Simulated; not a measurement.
Given:

SiO2 (space group Imma)

```
CELL_PARAMETERS angstrom
     -2.61521     4.72572     4.44057
      2.61521    -4.72572     4.44057
      2.61521     4.72572    -4.44057
ATOMIC_POSITIONS crystal
  Si 0.92669 0.84379 0.08290
  Si 0.07331 0.15621 0.91710
  Si 0.26090 0.84379 0.41710
  Si 0.73910 0.15621 0.58290
  O  0.12655 0.87655 0.25000
  O  0.87345 0.12345 0.75000
  O  0.78918 0.50000 0.78918
  O  0.21082 0.50000 0.21082
  O  0.21082 0.00000 0.71082
  O  0.78918 0.00000 0.28918
  O  0.00000 0.00000 0.00000
  O  0.50000 0.00000 0.50000
```

A phonon eigenvector at Γ is frozen into this cell: atom i moves by Q times the vector below, so Q is the largest atomic displacement, in Å. The cell is held.

| atom | x | y | z |
|---|---|---|---|
| Si1 | 0.008 | 0.000 | 0.000 |
| Si2 | 0.008 | 0.000 | 0.000 |
| Si3 | 0.008 | 0.000 | 0.000 |
| Si4 | 0.008 | 0.000 | 0.000 |
| O5 | -0.215 | 0.000 | 0.000 |
| O6 | -0.215 | 0.000 | 0.000 |
| O7 | 0.539 | 0.000 | -0.842 |
| O8 | 0.539 | 0.000 | -0.842 |
| O9 | 0.539 | 0.000 | 0.842 |
| O10 | 0.539 | 0.000 | 0.842 |
| O11 | -0.893 | 0.000 | 0.000 |
| O12 | -0.893 | 0.000 | 0.000 |

All values below come from LDA (plane waves to 420 eV, PAW, scalar-relativistic). k mesh 6×6×6 (Γ-centred), fixed occupations. SiO2 was relaxed with its symmetry unable to fall. This structure of SiO2 comes from the Materials Project and wasn't matched to a measured cell, so whether it has been observed is unchecked; the measured ambient cells at hand have space group No. 92 or 136 or 152 or 180. The zero of ΔE is the undisplaced structure.

The scan covers Q from -0.275 to 0.275 Å in 13 points.

**Question.** Is the energy the same for equal positive and negative displacements?

**Answer.** Even: the same for both signs.

**Question.** Is this a single well or a double well?

**Answer.** A double well: the undisplaced structure is a maximum between two minima.

**Question.** Which space group does the distorted structure have?

**Answer.** Ima2 (No. 46), lowered from Imma.

**Question.** What is the energy change at Q = 0.275 Å?

**Answer.** 61.7 meV/cell.

**Question.** By a smooth curve, how deep is the well, measured from the undisplaced structure?

**Answer.** 3.8 meV/cell, cell held fixed.

(For displaced atoms, the force is minus the slope of the energy, and its curvature is a force constant, which sets phonon frequencies.)
